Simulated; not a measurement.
A: hypothetical Ni (simple cubic), a = b = c = 2.330 Å, α = β = γ = 90.00°
B: hypothetical Ru (simple cubic), a = 2.5113 Å, b = 2.5113 Å, c = 2.5113 Å, α = 90.00°, β = 90.00°, γ = 90.00°
C: hypothetical Pt (diamond), a = 5.776 Å, b = 5.776 Å, c = 5.776 Å, α = 90.00°, β = 90.00°, γ = 90.00°
D: hypothetical Pd (diamond), a = b = c = 5.8092 Å, α = β = γ = 90.00°

Scan: energy against volume (even scaling of the relaxed cell, symmetry kept). All come from one method, each on a k mesh of its own. All were relaxed with their symmetry unable to fall. Ni was placed on the given prototype; in this space group it isn't among the measured cells at hand, so it is a hypothetical phase, unless it forms under other conditions; the measured ambient cells at hand have space group No. 225. Pd is run without spin polarisation. Pd was placed on the diamond prototype; in this space group it isn't among the measured cells at hand, so it is a hypothetical phase, unless it forms under other conditions; the measured ambient cells at hand have space group No. 225. Pt is run without spin polarisation. Pt was placed on the diamond prototype; in this space group it isn't among the measured cells at hand, so it is a hypothetical phase, unless it forms under other conditions; the measured ambient cells at hand have space group No. 225. Relaxed Ni ends ferromagnetic. Ru is run without spin polarisation. Ru was placed on the given prototype; in this space group it isn't among the measured cells at hand, so it is a hypothetical phase, unless it forms under other conditions; the measured ambient cells at hand have space group No. 194. Spin-orbit coupling is left out. Other magnetic orders were not checked, so this need not be the ground state. (This holds for the magnetic or f-shell members.)

Problem. Rank these by bulk modulus (fitted) (highest first), as PBE (plane waves to 420 eV, PAW, scalar-relativistic) gives it.

Solution. B (221 GPa), A (137 GPa), C (115 GPa), D (65.9 GPa)

(A scan under strain: stresses follow from slopes of the energy per volume, elastic moduli from its curvatures.)
